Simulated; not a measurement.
Theory: DFT PBE, scalar-relativistic, plane waves, PAW. Each cell gets a short relaxation within its symmetry: 420 eV, a coarse mesh through Γ, smearing of 0.2 eV, at most 16 steps to 0.08 eV/Å and 0.8 GPa. No spin polarisation. Energies are free energies per atom, good to about 0.1 eV/atom between metallic cells, end volumes are rough, and groups of ends are read at 0.1 Å.

Two unrelaxed guesses for CdO2:

A.

Space group Cmmm (No. 65). a = 4.994 Å, b = 5.738 Å, c = 3.113 Å, α = 90.00°, β = 90.00°, γ = 90.00°
```tsv
atom	site	symmetry	x	y	z
Cd	2a	mmm	0.0000	0.0000	0.0000
O	4l	mm2	0.5000	0.0000	0.3195
```

B.

Space group I4/mmm (No. 139). a = 3.660 Å, b = 3.660 Å, c = 6.000 Å, α = 90.00°, β = 90.00°, γ = 90.00°
| atom | site | symmetry | x | y | z |
| --- | --- | --- | --- | --- | --- |
| Cd | 2a | 4/mmm | 0.0000 | 0.0000 | 0.0000 |
| O | 4e | 4mm | 0.0000 | 0.0000 | 0.3760 |

Question: Which is lower as given, and which after relaxing?

Answer: As given, B is lower by 0.50 eV/atom. Relaxed, A is lower by 0.17 eV/atom, so the order turns round. A goes from Cmmm at 14.9 Å³/atom to Cmmm at 12.3 Å³/atom and gains 0.88 eV/atom. B goes from I4/mmm at 13.4 Å³/atom to I4/mmm at 13.4 Å³/atom and gains 0.22 eV/atom. The closest pair in A goes from O–O at 1.12 Å to O–O at 1.46 Å. The closest pair in B goes from O–O at 1.49 Å to O–O at 1.60 Å. At the end: counting O atoms around Cd (those within 1.25 times the shortest such distance or 1.15 times the sum of covalent radii), A and B both have Cd 8. A and B both hold O–O pairs. The lowest end among all the guesses of this search lies 0.22 eV/atom under the better of the two.

Weakly bound directions are ill-defined at this level, which has no dispersion term (I4/mmm), and this can change margins and order among such cells.

Of two of the runs behind this (PBE cell relaxation; inputs of 3 atoms), the shorter needed 9.2 s of wall time and the longer 9.9 s, on one thread of AMD EPYC 9R45 (Zen 5). Launch command: `dft run input.yaml --threads 1 --pin off --max-ram 2560MiB --backend cpu --events-out ev --progress --plain --runs-dir out`. The hosts were shared, and the program was a development build.
